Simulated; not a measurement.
Consider the following.

RbGdS$_{2}$:
```xyz
4
Lattice="2.0570 1.1876 7.6571 -2.0570 1.1876 7.6571 0.0000 -2.3752 7.6571" Properties=species:S:1:pos:R:3 pbc="T T T"
Gd     0.0000     0.0000    11.4857
S      0.0000     0.0000     5.3130
S      0.0000     0.0000    17.6583
Rb     0.0000     0.0000     0.0000
```
The run is spin-polarised, in the one order tried: ferromagnetic.

This is the r²SCAN-relaxed structure.

**Question.** All from r²SCAN in a plane-wave PAW code, unless another level is named. Estimate the Bader charges.

**Answer.** Gd +1.95, S -1.38, Rb +0.80 e.

Space group R-3m. The workflow started from an entry of the Crystallography Open Database (COD, 293 K). Whether it is the stable phase at ambient conditions was not checked. The r²SCAN relaxation kept the symmetry of its start; whether a distortion lowers the energy is not shown. Spin order of the final state: ferromagnetic, the only order run, not a proven ground state. The cell computed holds one magnetic atom, so no antiferromagnetic order was within reach. The 4f shell of Gd³⁺ is half filled, so at full spin its orbitals can be filled in only one way. No Hubbard U is applied. Scalar-relativistic: spin–orbit coupling is off unless named, which matters more the heavier the elements.

Potentials: the later of the program's two PAW sets.
